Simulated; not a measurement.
PtRhN₂ (R-3m), relaxed with PBEsol (plane waves, PAW): a = 2.891 Å, b = 2.891 Å, c = 18.558 Å, α = 90.00°, β = 90.00°, γ = 120.00°.

| Quantity | Value |
|---|---|
| ΔH_f (eV/atom) | 0.45 |

Q: The same phase is relaxed and computed with PBE in the same code. What are the cell and these values now?

A: a = b = 2.9419 Å, c = 18.6418 Å, α = β = 90.00°, γ = 120.00°.

- ΔH_f (eV/atom): 0.57

Typed or built starts, not in the databases checked: PtRhN2, R-3m (Rh on 3b, Pt on 3a, N on 6c). Began spin-polarised and lost the moments: PtRhN2, R-3m (Rh on 3b, Pt on 3a, N on 6c) with PBEsol; PtRhN2, R-3m (Rh on 3b, Pt on 3a, N on 6c) with PBE. All cells were relaxed under the symmetry of their starts (and spin orders); stability against distortions was not tested throughout. Scalar-relativistic: spin–orbit coupling is off unless named, which matters more the heavier the elements.

Potentials: the later of the program's two PAW sets.

The program is a plane-wave DFT code.

Formation energies count from the lowest solids of the elements computed at the same level, not from gases.
